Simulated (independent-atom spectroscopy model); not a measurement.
Calculated: specular X-ray reflectivity by Parratt recursion with Névot-Croce roughness and Henke factors; no beam divergence or background; θ is the grazing angle of incidence, not 2θ. Photon energy 6930.3 eV (λ = 1.7890 Å).

Problem. A film of Fe lies on SrTiO₃ (density 5.12 g/cm³, roughness 0.69 nm). What thickness, density and surface roughness give this curve?

| θ (°) | log₁₀ R |
| --- | --- |
| 0.1 | -0.01 |
| 0.15 | -0.01 |
| 0.2 | -0.01 |
| 0.25 | -0.02 |
| 0.3 | -0.02 |
| 0.35 | -0.03 |
| 0.4 | -0.12 |
| 0.45 | -0.69 |
| 0.5 | -1.34 |
| 0.55 | -1.27 |
| 0.6 | -1.64 |
| 0.65 | -2.17 |
| 0.7 | -2.11 |
| 0.75 | -2.10 |
| 0.8 | -2.36 |
| 0.85 | -2.81 |
| 0.9 | -2.88 |
| 0.95 | -2.76 |
| 1 | -2.86 |
| 1.05 | -3.20 |
| 1.1 | -3.56 |
| 1.15 | -3.46 |
| 1.2 | -3.38 |
| 1.25 | -3.53 |
| 1.3 | -3.90 |
| 1.35 | -4.19 |
| 1.4 | -4.03 |
| 1.45 | -3.97 |
| 1.5 | -4.15 |
| 1.55 | -4.55 |
| 1.6 | -4.81 |
| 1.65 | -4.62 |
| 1.7 | -4.56 |
| 1.75 | -4.75 |
| 1.8 | -5.18 |
| 1.85 | -5.45 |
| 1.9 | -5.22 |
| 1.95 | -5.15 |
| 2 | -5.35 |
| 2.05 | -5.81 |

Solution. The curve was made with thickness 20 nm, density 7.37 g/cm³ and roughness 0.79 nm. In a fit the fringe spacing fixes the thickness, the fringe contrast, and the critical angle where the film's is the higher one, the density, and the decay at high angle the roughness. Three successive clear minima on this grid, from 1.35° to 1.85°, give λ/(2Δsin θ) ≈ 21 nm without a refraction correction.
